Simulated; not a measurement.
NiH (rock salt, space group No. 225), DFT-r²SCAN with PAW potentials, all energies at zero smearing, with the estimated change up to a 700 eV cutoff added, with one set of potentials and settings (totals compare only within such a set). Cell of 2 atoms (1 Ni, 1 H): -5861.256 eV.

| element | reference phase | E (eV/atom) |
|---|---|---|
| Ni | Fm-3m, 1 atoms in the cell, spin-polarised | -5845.2912 |
| H | P2_12_12_1, 8 atoms in the cell | -15.9458 |

Formation energy per atom, worked out: (-5861.256 − 1×(-5845.2912) − 1×(-15.9458))/2 = -0.010 eV/atom (-1 kJ per mol of atoms), at 0 K, without zero-point energy or fitted corrections.

The first step of the workflow began from a Materials Project structure, measured or hypothetical; the Crystallography Open Database copy checked does not list it. Whether it is the stable phase at ambient conditions was not checked. The cell was relaxed with r²SCAN under the symmetry of its start; whether a distortion lowers the energy is not shown. The run is not spin-polarised. The references are the lowest solids computed at this level, not always the standard phases (solids in place of the gases).

Potentials: the later of the program's two PAW sets.
